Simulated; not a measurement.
Input file for the program:

Input:
```yaml
crystal:
  lattice:
    - [3.2312379666, 0.0, 0.0]
    - [-1.6156189833, 2.7983341648, 0.0]
    - [0.0, 0.0, 5.2150666924]
  atoms:
    - { symbol: Zn, position: [0.6666666667, 0.3333333333, 0.5006380631] }
    - { symbol: Zn, position: [0.3333333333, 0.6666666667, 0.0006380631] }
    - { symbol: O, position: [0.6666666667, 0.3333333333, 0.8796719369] }
    - { symbol: O, position: [0.3333333333, 0.6666666667, 0.3796719369] }
kpoints:
  mp_grid: { grid: [10, 10, 6] }
  band_path:
    path:
      - [[0.0, 0.0, 0.0], [0.5, 0.0, 0.0], [0.3333333333, 0.3333333333, 0.0], [0.0, 0.0, 0.0], [0.0, 0.0, 0.5], [0.5, 0.0, 0.5], [0.3333333333, 0.3333333333, 0.5], [0.0, 0.0, 0.5]]  # Γ-M-K-Γ-A-L-H-A
      - [[0.5, 0.0, 0.5], [0.5, 0.0, 0.0]]  # L-M
      - [[0.3333333333, 0.3333333333, 0.5], [0.3333333333, 0.3333333333, 0.0]]  # H-K
      - [VBM, CBM]
    npoints: 12
basis: { xc_grid: 2 }
hamiltonian:
  xc: pbesol
  pseudopotentials: { paw: { folder: ./paw }, kind: paw }
scf:
  n_extra_bands: 8
  convergence: { dr2_threshold: 0.0000000001 }
  occupations: { method: fixed }
checkpoint: { write: static.run }
output:
  forces: true
  stress: true
  eigenvalues: true
  cutoff_correction: 700 eV
  dos:
    e_range: [-15.0, 12.0]
    de: 0.05
    nscf_kmesh: { grid: [15, 15, 8] }
    projected: { site_lists: { cell: [O, Zn] } }
```

Output (shortened):

```
Pseudopotential: Zn, paw, valence charge 12
Pseudopotential: O, paw, valence charge 6
Functional definition: PBEsol
Crystal: 4 atoms, lattice volume = 47.155 Å³
Basis set: ecut = 420 eV, 941 PW (Γ), exchange–correlation on 48×48×72 points (8 copies of the dense FFT grid, shifted against one another)
Bands: 26, of which v1, the nominal top of the filled ones, is band 18 counted from 1 (17 counted from 0)
Symmetry: 12 space group operations
Space group: P63mc (ITA 186), of the structure as read, at distance tolerance 3.6e-5 Å
k-points: 56 of 600 (time reversal used)
SCF iter   1: F=—  HF=-7685.184128 eV  |F-HF|=—  |Δ(HF+E_count)|=         —  Δρ=1.10e-1  dr2=3.03e0  ethr=3.10e-3  ⟨swp⟩=4.2  Hψ=6396  notcnv=0  defer=319
preconditioner: auto → Resta (q_TF=auto, 2.608 Å⁻¹)
SCF iter   2: F=—  HF=-7684.359452 eV  |F-HF|=—  |Δ(HF+E_count)|=   8.25e-1  Δρ=2.16e-2  dr2=1.98e-1  ethr=3.10e-3  ⟨swp⟩=2.2  Hψ=3035  notcnv=0  defer=247
SCF iter   3: F=—  HF=-7684.262081 eV  |F-HF|=—  |Δ(HF+E_count)|=   9.74e-2  Δρ=1.78e-2  dr2=1.17e-1  ethr=5.50e-4  ⟨swp⟩=2.0  Hψ=2916  notcnv=0  defer=332
SCF iter   4: F=—  HF=-7684.254990 eV  |F-HF|=—  |Δ(HF+E_count)|=   7.09e-3  Δρ=7.24e-3  dr2=1.14e-2  ethr=3.24e-4  ⟨swp⟩=2.0  Hψ=2284  notcnv=0  defer=335
SCF iter   5: F=—  HF=-7684.262680 eV  |F-HF|=—  |Δ(HF+E_count)|=   7.69e-3  Δρ=2.98e-3  dr2=3.47e-3  ethr=3.16e-5  ⟨swp⟩=2.1  Hψ=2918  notcnv=0  defer=335
SCF iter   6: F=—  HF=-7684.261811 eV  |F-HF|=—  |Δ(HF+E_count)|=   8.69e-4  Δρ=1.19e-3  dr2=3.43e-4  ethr=9.64e-6  ⟨swp⟩=2.4  Hψ=2316  notcnv=0  defer=336
SCF iter   7: F=—  HF=-7684.261962 eV  |F-HF|=—  |Δ(HF+E_count)|=   1.51e-4  Δρ=2.69e-4  dr2=1.91e-5  ethr=9.54e-7  ⟨swp⟩=2.0  Hψ=2284  notcnv=0  defer=334
SCF iter   8: F=—  HF=-7684.262001 eV  |F-HF|=—  |Δ(HF+E_count)|=   3.93e-5  Δρ=3.36e-5  dr2=6.19e-7  ethr=5.29e-8  ⟨swp⟩=2.0  Hψ=2123  notcnv=0  defer=180
SCF iter  11: F=-7684.262003 eV  HF=-7684.262003 eV  |F-HF|=9.09e-13  |Δ(HF+E_count)|=  2.56e-10  Δρ=1.60e-7  dr2=9.96e-12  ethr=1.00e-12  ⟨swp⟩=10.2  Hψ=8075  notcnv=0
SCF 1 converged in 11 iterations: F = -7684.262003 eV  dr2 = 9.96e-12
NSCF: frozen V_eff on 28 k-points
NSCF: frozen V_eff on 28 k-points
NSCF: frozen V_eff on 2 k-points
NSCF: frozen V_eff on 3 k-points
NSCF: frozen V_eff on 3 k-points
NSCF: frozen V_eff on 3 k-points
NSCF: frozen V_eff on 3 k-points
NSCF: frozen V_eff on 3 k-points
NSCF: frozen V_eff on 3 k-points
NSCF: frozen V_eff on 124 k-points
NSCF: frozen V_eff on 135 k-points
SCF converged after 11 iterations
Free energy (F): -7684.262003 eV
Harris-Foulkes:  -7684.262003 eV  (|F-HF|=9.09e-13)
Internal energy: -7684.262003 eV  (E = F + TS)
E sigma→0 (E₀):  -7684.262003 eV
Estimated correction to a cutoff of 700 eV: -0.020737 eV
Fermi energy:    7.166928 eV
--- Per-component energies (eV) ---
  E_band       = 61.784052
  E_kinetic    = 629.655612
  E_local      = -4424.413074  (includes V_loc(G=0)·N_el)
  E_nonlocal   = 1757.796922
  E_hartree    = 1656.944363
  E_xc         = -295.311919
  E_vxc        = -282.146009  (∫ρ·V_xc dr)
  E_paw        = -4038.553106  (= ΣΔE_a)
  E_vpaw       = -932.999416  (= ΣTr[D̂ρ^β])
  E_aug_tail   = 0.001176  (compensation charges beyond the density's cutoff)
  E_ewald      = -2972.047264
  E_core_change = 1.665288  (= ΣΔE_core)
  E_smearing   =  0.000000  (= −TS)
  E_closure    =  0.000000  (closes the sum)
  Σ components = -7684.262003   (vs F -7684.262003, Δ=0.00e0)
  [band-id]    e_kinetic+e_local+e_nonlocal+2·e_hartree+e_vxc+e_vpaw+e_augmentation_tail = 61.783936   (vs E_band 61.784052, Δ=-1.16e-4)
--- Forces (eV/Å), atoms counted from 1 ---
  atom   1  Zn     0.00000000     0.00000000     0.00133776
  atom   2  Zn     0.00000000     0.00000000     0.00133776
  atom   3  O      0.00000000     0.00000000    -0.00133780
  atom   4  O      0.00000000     0.00000000    -0.00133780
  max |Σ_I F_I| component: 8.12e-8 eV/Å
--- Stress (GPa, compression-positive) ---
       -0.015231       0.000000       0.000000
        0.000000      -0.015231       0.000000
        0.000000       0.000000      -0.010163
  P = ⅓ Tr σ = -0.0135 GPa (-0.135 kbar)
--- Band table (eV; the first three rows and the last of 56) ---
  k-point 0: bands = ["-10.9529", "-10.1792", "1.3853", "1.3899", "1.3899", "1.4344", "1.5850", "1.5850", "2.6060", "2.6060", "2.8220", "2.8220", "3.0996", "6.3568", "6.3568", "7.0710", "7.1669", "7.1669", "7.8674", "12.3329", "15.2663", "20.0251", "20.0251", …
  k-point 1: bands = ["-10.9040", "-10.2341", "1.2838", "1.3798", "1.3969", "1.3969", "1.5651", "1.5651", "2.6258", "2.6258", "2.8137", "2.8137", "3.4010", "6.4120", "6.4120", "6.4959", "7.1140", "7.1140", "8.5308", "12.0916", "15.4807", "20.0281", "20.0281", …
  k-point 2: bands = ["-10.7684", "-10.3818", "1.1572", "1.2554", "1.4200", "1.4200", "1.5163", "1.5163", "2.6763", "2.6763", "2.7857", "2.7857", "4.0831", "5.6992", "6.5623", "6.5623", "6.9677", "6.9677", "9.5358", "11.4493", "16.1035", "18.5393", "20.0927", …
  k-point 55: bands = ["-10.0358", "-10.0358", "1.2893", "1.2893", "1.6179", "1.6179", "2.1141", "2.1141", "2.6466", "2.6466", "3.1061", "3.1061", "3.4556", "3.4556", "4.5161", "4.5161", "5.8772", "5.8772", "14.4355", "14.4355", "15.5878", "15.5878", …
```

Cost: around 26 core-seconds (rough) on shared cores.

Space group P6_3mc (wurtzite). The PBEsol relaxation kept the symmetry of its start.

Potentials: the earlier of the program's two PAW sets. The files were generated under PBE; for other functionals the program regenerates the frozen cores, and for LDA and PBEsol the local potential too.

The program is a plane-wave DFT code.
